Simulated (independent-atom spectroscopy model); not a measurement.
Calculated by the mixture rule from the Elam, Ravel and Sieber tables (narrow beam). Densities come from database cells, mostly DFT-relaxed, and some compounds are hypothetical. Photon energy 10 keV.

Task: Which material comes closest to a target of 0.0065 for narrow-beam half-value layer (mm)?
A. TaNiTe₅ (7.481 g/cm³)
B. Ce₂InGe₂ (7.16 g/cm³)
C. Cs₂Pd₃Se₄ (5.609 g/cm³)
D. La₃Cu₃Bi₄ (9.353 g/cm³)
E. RbMn₄O₈ (5.071 g/cm³)
F. HoMn₄Al₈ (4.947 g/cm³)

Result: B. The values are La₃Cu₃Bi₄ 0.00452; TaNiTe₅ 0.00538; Ce₂InGe₂ 0.00662; HoMn₄Al₈ 0.00950; Cs₂Pd₃Se₄ 0.0115; RbMn₄O₈ 0.0152.
